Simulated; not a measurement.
HfGeSe:
```cif
data_Ge2Hf2Se2
_chemical_formula_sum 'Se2 Ge2 Hf2'
_space_group_name_H-M_alt 'P4/nmm :1'
_space_group_IT_number 129
_space_group_name_Hall 'P 4ab 2ab -1ab'
_cell_length_a 3.72831
_cell_length_b 3.72831
_cell_length_c 8.24696
_cell_angle_alpha 90.000
_cell_angle_beta 90.000
_cell_angle_gamma 90.000
loop_
_space_group_symop_operation_xyz
  'x, y, z'
  '-y+1/2, x+1/2, z'
  '-x, -y, z'
  'y+1/2, -x+1/2, z'
  'x+1/2, -y+1/2, -z'
  '-y, -x, -z'
  '-x+1/2, y+1/2, -z'
  'y, x, -z'
  '-x+1/2, -y+1/2, -z'
  'y, -x, -z'
  'x+1/2, y+1/2, -z'
  '-y, x, -z'
  '-x, y, z'
  'y+1/2, x+1/2, z'
  'x, -y, z'
  '-y+1/2, -x+1/2, z'
loop_
_atom_site_label
_atom_site_type_symbol
_atom_site_symmetry_multiplicity
_atom_site_Wyckoff_symbol
_atom_site_fract_x
_atom_site_fract_y
_atom_site_fract_z
_atom_site_occupancy
Se1 Se 2 c 0.50000 0.00000 0.38018 1
Ge1 Ge 2 a 0.00000 0.00000 0.00000 1
Hf1 Hf 2 c 0.00000 0.50000 0.26143 1
```

This is the PBE-relaxed structure.

Problem. All from PBE (plane waves, PAW), unless another level is named. Give the electronic character.

Solution. metallic (no gap).

Problem. What about the formation energy from the elements (no fitted shifts)?

Solution. -0.93 eV/atom.

Problem. Predict the density of states at the Fermi level.

Solution. 0.05 states/eV per atom (mean over ±0.08 eV).

The workflow started from an entry of the Crystallography Open Database (COD). Its standing as an ambient phase is unchecked. Symmetry was held in the PBE relaxation; whether a distortion lowers the energy is not shown. The run is not spin-polarised. The references are the lowest solids computed at this level, not always the standard phases. Spin–orbit coupling is left out wherever it is not named.

Potentials: the later of the program's two PAW sets.
